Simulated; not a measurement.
ZnHgSe2:
```
ZnHgSe2
1.0
    2.07373     1.19727     6.83371
   -2.07373     1.19727     6.83371
    0.00000    -2.39454     6.83371
Zn Hg Se
1 1 2
Direct
  0.49888   0.49888   0.49888
  0.00285   0.00285   0.00285
  0.13081   0.13081   0.13081
  0.61747   0.61747   0.61747
```

Relaxed with PBEsol. Special points in fractions of this cell's reciprocal vectors: Γ (0.000, 0.000, 0.000); T (0.500, 0.500, 0.500); H2 (0.813, 0.187, 0.500); H0 (0.500, -0.187, 0.187); L (0.500, 0.000, 0.000); S0 (0.344, -0.344, 0.000); S2 (0.656, 0.000, 0.344); F (0.500, 0.000, 0.500).

### Question
List the band energies nearest the Fermi level at these points for DFT-PBEsol with PAW potentials.

### Answer
In eV from the Fermi level; about four levels below and three above (degenerate sets whole), none deeper than 8.9 eV; points with the same levels are listed once.

| k | below | above |
|---|---|---|
| Γ | -0.39 -0.24 -0.03 -0.03 | 1.74 5.26 5.26 |
| T | -1.19 -1.19 -0.28 -0.28 | 1.45 1.82 4.81 |
| H2 | -3.35 -2.72 -1.93 -1.79 | 2.69 3.65 4.85 |
| L | -2.76 -2.63 -2.20 -1.39 | 2.78 3.10 4.48 |
| S0 | -3.42 -2.69 -2.01 -1.77 | 2.72 3.86 4.77 |
| F | -2.56 -2.42 -1.19 -0.92 | 1.30 2.68 2.86 |

Space group R3m. The workflow started from a Materials Project entry (that database holds measured and hypothetical structures alike); the Crystallography Open Database copy checked does not list it. Its standing as an ambient phase is unchecked. The PBEsol relaxation kept the symmetry of its start; its stability against distortions is not shown here. The Fermi level of a semimetal is unsure by some 0.05 eV on such meshes. Scalar-relativistic: spin–orbit coupling is off unless named, which matters more the heavier the elements.

Potentials: the later of the program's two PAW sets.
